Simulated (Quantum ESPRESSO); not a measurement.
# Band energies of GaS monolayer

```
GaS
1.0
    3.57983     0.00000     0.00000
   -1.78992     3.10023     0.00000
    0.00000     0.00000    18.10000
S Ga
2 2
Cartesian
  0.00000   2.06682  -2.29712
  1.78992   1.03341   2.29712
  0.00000   0.00000  -1.21623
  0.00000   0.00000   1.21623
```

PBEsol (pw.x of Quantum ESPRESSO, ONCV potentials, with spin-orbit coupling); path ΓMKΓ; energies in eV from the valence-band maximum.

| k (1/Å) | point | band 38 | band 39 | band 40 | band 41 | band 42 | band 43 | band 44 | band 45 |
|---|---|---|---|---|---|---|---|---|---|
| 0.00 | Γ | -0.11 | 2.50 | 2.50 | 3.61 | 3.61 | 5.24 | 5.24 | 5.38 |
| 0.11 |  | -0.07 | 2.71 | 2.71 | 3.81 | 3.81 | 5.12 | 5.12 | 5.39 |
| 0.23 |  | -0.02 | 3.13 | 3.13 | 4.20 | 4.20 | 4.79 | 4.79 | 5.55 |
| 0.45 |  | -0.05 | 3.22 | 3.22 | 3.98 | 3.98 | 4.56 | 4.56 | 5.90 |
| 0.56 |  | -0.18 | 2.94 | 2.94 | 3.69 | 3.69 | 4.29 | 4.29 | 5.97 |
| 0.79 |  | -0.68 | 2.65 | 2.65 | 3.08 | 3.08 | 3.66 | 3.66 | 5.94 |
| 0.90 |  | -0.88 | 2.62 | 2.62 | 2.88 | 2.88 | 3.47 | 3.47 | 5.91 |
| 1.01 | M | -0.95 | 2.62 | 2.62 | 2.81 | 2.81 | 3.40 | 3.40 | 5.90 |
| 1.25 |  | -0.99 | 2.90 | 2.90 | 3.42 | 3.42 | 4.27 | 4.27 | 5.07 |
| 1.36 |  | -1.09 | 3.06 | 3.06 | 3.84 | 3.84 | 4.03 | 4.03 | 5.78 |
| 1.60 | K | -1.43 | 3.41 | 3.41 | 3.44 | 3.44 | 3.92 | 3.92 | 7.29 |
| 1.69 |  | -1.31 | 3.39 | 3.39 | 3.46 | 3.46 | 3.98 | 3.98 | 7.13 |
| 1.87 |  | -0.84 | 3.50 | 3.50 | 3.52 | 3.52 | 4.28 | 4.28 | 6.59 |
| 1.96 |  | -0.59 | 3.58 | 3.58 | 3.65 | 3.65 | 4.41 | 4.41 | 6.38 |
| 2.05 |  | -0.38 | 3.64 | 3.64 | 3.82 | 3.82 | 4.53 | 4.53 | 6.16 |
| 2.23 |  | -0.09 | 3.79 | 3.79 | 3.99 | 3.99 | 4.96 | 4.96 | 5.66 |
| 2.32 |  | -0.02 | 3.88 | 3.88 | 3.94 | 3.94 | 5.26 | 5.26 | 5.37 |
| 2.50 |  | -0.01 | 3.34 | 3.34 | 4.31 | 4.31 | 4.77 | 4.77 | 5.54 |
| 2.59 |  | -0.04 | 2.97 | 2.97 | 4.06 | 4.06 | 4.93 | 4.93 | 5.46 |
| 2.77 | Γ | -0.11 | 2.50 | 2.50 | 3.61 | 3.61 | 5.24 | 5.24 | 5.38 |

The PBEsol gap is indirect, 2.50 eV, from 69 % of the way from K to Γ to Γ; the smallest direct gap is 2.61 eV. Another valence extremum on the path lies within 0.02 eV, too close to call. The valence-band maximum lies 6.20 eV below the vacuum level.

Geometry relaxed with PBEsol.

This is a model layer cut from the bulk structure; whether it is stable on its own was not checked.
